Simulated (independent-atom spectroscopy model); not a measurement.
**Simulated characterisation of Zn₄SnN₄**

Density 4.938 g/cm³ (from a DFT-relaxed cell); formula mass 436 g/mol; mass fractions Zn 59.9 %, Sn 27.2 %, N 12.8 %.

**Electron mean free paths.** Calculated: TPP-2M for λ, Dirac partial waves of free atoms for elastic scattering, and the effective attenuation length L = λ(1 − 0.738 ω), ω being the single-scattering albedo. The TPP-2M gap parameter is set to 0, which shortens the paths if the solid is an insulator. Both formulas are extrapolated above 2 keV.

TPP-2M valence count per formula unit: 72; free-electron plasmon energy 26.0 eV.

| energy (eV) | inelastic λ (nm) | elastic (nm) | transport (nm) | albedo | attenuation length (nm) |
| --- | --- | --- | --- | --- | --- |
| 100 | 0.519 | 0.506 | 0.970 | 0.349 | 0.386 |
| 1000 | 1.96 | 1.37 | 6.97 | 0.219 | 1.64 |
| 1200 | 2.25 | 1.52 | 8.86 | 0.202 | 1.91 |
| 2000 | 3.35 | 2.07 | 17.7 | 0.159 | 2.96 |
| 3000 | 4.65 | 2.66 | 31.7 | 0.128 | 4.21 |
| 3650 | 5.46 | 3.02 | 42.5 | 0.114 | 5.00 |
| 5000 | 7.09 | 3.71 | 68.1 | 0.094 | 6.59 |
| 7090 | 9.49 | 4.72 | 118 | 0.075 | 8.97 |

**Photoelectron survey.** Simulated survey. Each area is atoms × Dirac-Hartree-Slater cross section × dipole angular factor (unpolarised light) × TPP-2M mean free path, with flat transmission and tabulated elemental binding energies, so there are no chemical shifts. The TPP-2M gap parameter is set to 0, which shortens the paths if the solid is an insulator. At this photon energy non-dipole terms are ignored and TPP-2M is extrapolated. Listed are full shells bound by more than 14 eV, with kinetic energy above 150 eV and area above 1 % of the strongest (a doublet is listed only if both partners pass the cuts on binding and kinetic energy, and then whole if its stronger partner passes 1 %); Auger lines and the 2s levels of N, O and F are left out, and shallow levels are bands in real solids.

Conditions: photon energy 9251.7 eV, 54.7° between source and analyser.

```tsv
binding energy (eV)	assignment	relative intensity
83.6	Sn 4p	7.0
88.6	Zn 3p3/2	7.1
91.4	Zn 3p1/2	3.9
137.1	Sn 4s	4.2
139.8	Zn 3s	15.1
401.6	N 1s	5.1
484.9	Sn 3d5/2	5.4
493.2	Sn 3d3/2	3.9
714.6	Sn 3p3/2	23.5
756.5	Sn 3p1/2	13.6
884.7	Sn 3s	19.1
1021.8	Zn 2p3/2	50.0
1044.9	Zn 2p1/2	27.4
1196.2	Zn 2s	93.1
3929.0	Sn 2p3/2	100.0
4156.0	Sn 2p1/2	56.5
4465.0	Sn 2s	59.4
```
